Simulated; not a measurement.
AgI (wurtzite)

```yaml
crystal:
  lattice:
    - [4.65056, 0.00000, 0.00000]
    - [-2.32528, 4.02751, 0.00000]
    - [0.00000, 0.00000, 7.59680]
  atoms:
    - { symbol: Ag, position: [0.66667, 0.33333, 0.00016] }
    - { symbol: Ag, position: [0.33333, 0.66667, 0.50016] }
    - { symbol: I, position: [0.66667, 0.33333, 0.62504] }
    - { symbol: I, position: [0.33333, 0.66667, 0.12504] }
```

The slice is a (0001) plane (indices of the conventional cell) through the point (0.667, 0.333, 0.625) (fractional), spanned by u = [110] and v = [1 -1 0] in vectors of this cell: u (4.65 Å) and v (8.06 Å, at 90° to u). It covers one period; positions are fractions (u, v).

Method: r2SCAN (plane waves to 500 eV, PAW, scalar-relativistic). k mesh 8×8×5. Near the nuclei the fields are pseudised (PAW); where an atom keeps semicore shells as valence, they peak there. AgI was relaxed with its symmetry unable to fall. Spin-orbit coupling is left out, though I is heavy.

Problem. Predict the map of the valence electron density on the slice.

Solution. 
```
|998855443311111133445588|
|665555332211001122335555|
|444433221100000011223344|
|333333221100000011223333|
|444433221111111111223344|
|555533222222332222223355|
|555544334444444444334455|
|444433445555665555443344|
|333333446688998866443333|
|222233446699999966443322|
|111133445588998855443311|
|001122335555665555332211|
|000011223344444433221100|
|000011223333333333221100|
|111111223344444433221111|
|332222223355555533222222|
|444444334455555544334444|
|665555443344444433445555|
|998866443333333333446688|
|999966443322222233446699|
```
Scale: ten equal steps from -1.98 (start of '0') to 1.28 (end of '9'), in the order '0123456789'. Values: log₁₀ of the valence density in e/Å³. The map has 12 points along u (two characters each, u = 0 at the left) and 20 along v (v = 0 in the bottom row). The scale is logarithmic, as a density can span decades between atoms and voids.
